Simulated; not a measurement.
InP:
```
CELL_PARAMETERS angstrom
      3.38724     0.00000     0.00000
      0.00000     3.38724     0.00000
      0.00000     0.00000     3.38724
ATOMIC_POSITIONS crystal
  In 0.00000 0.00000 0.00000
  P  0.50000 0.50000 0.50000
```

Relaxed with PBEsol. Special points in fractions of this cell's reciprocal vectors: Γ (0.000, 0.000, 0.000); X (0.000, 0.500, 0.000); M (0.500, 0.500, 0.000); R (0.500, 0.500, 0.500).

### Question
List the band energies nearest the Fermi level at these points for DFT-PBEsol with spin–orbit coupling with PAW potentials.

### Answer
In eV from the Fermi level; about four levels below and three above (degenerate sets whole), none deeper than 8.9 eV; … stands for higher levels left out; points with the same levels are listed once.

```tsv
k	below	above
Γ	-0.91 -0.91 -0.91 -0.91	4.58 4.58 4.58 4.58
X	-7.87 -7.87	0.79 0.79 0.85 0.85
M	-5.14 -5.14 -3.90 -3.90	1.21 1.21 6.68 6.68
R	-0.32 -0.32 -0.32 -0.32	…
```

Space group Pm-3m (CsCl type). A made-up cell: these elements were put on the sites of a structure type; neither database checked (COD, Materials Project) lists it. It is not the phase usual at ambient conditions (space group No. 216). The PBEsol relaxation kept the symmetry of its start; whether a distortion lowers the energy is not shown.

Potentials: the earlier of the program's two PAW sets. The files were generated under PBE; for other functionals the program regenerates the frozen cores, and for LDA and PBEsol the local potential too.
